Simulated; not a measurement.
**CdAsP (I2_12_12_1), generalised stacking fault**

Method: DFT PBE, scalar-relativistic, plane waves, PAW. Settings: plane waves to 420 eV, k-mesh 6×8×3 (Γ-centred), Gaussian smearing 0.05 eV. No spin polarisation. Energies are free energies at this smearing, counted from the undisturbed cell; pressure is positive in compression.

The undisturbed cell (relaxed at this level; it needn't be the usual structure):

```xyz
12
Lattice="-2.3176 3.8582 -4.1147 -4.6352 0.0000 0.0000 0.0000 7.7163 8.2294" Properties=species:S:1:pos:R:3 pbc="T T T"
Cd   -6.3184   10.0142    4.5081
Cd   -4.0008    6.1561    0.3934
Cd   -0.6344    2.2979    0.3934
Cd   -2.9520    6.1561    4.5081
P    -4.6352    4.2270   -3.0789
P    -2.3176    8.0852    1.0358
P    -2.3176    4.2270   -0.2490
P    -4.6352    8.0852    3.8657
As   -5.7940    5.7027   -1.6640
As   -3.4764    9.5608    2.4507
As   -3.4764    2.7513   -1.6640
As   -5.7940    6.6095    2.4507
```

The cut lies on the cell's a–b face, a (0 1 1) plane (indices in the standard cell, whose axes needn't be the Cartesian ones shown) of area 26.15 Å², between layers 1.74 Å apart. Vector c is tilted by f times 0·a + 1·b (length 4.635 Å) with the atoms' Cartesian places fixed: one unrelaxed fault a cell.

| f | γ (mJ/m²) |
| --- | --- |
| 0.0000 | 0 |
| 0.2000 | 712 |
| 0.4000 | 1968 |
| 0.6000 | 1926 |
| 0.8000 | 667 |

Cost: 5 runs of about 14 core-minutes in all, on Intel Xeon (Skylake/Cascade Lake) (shared hosts).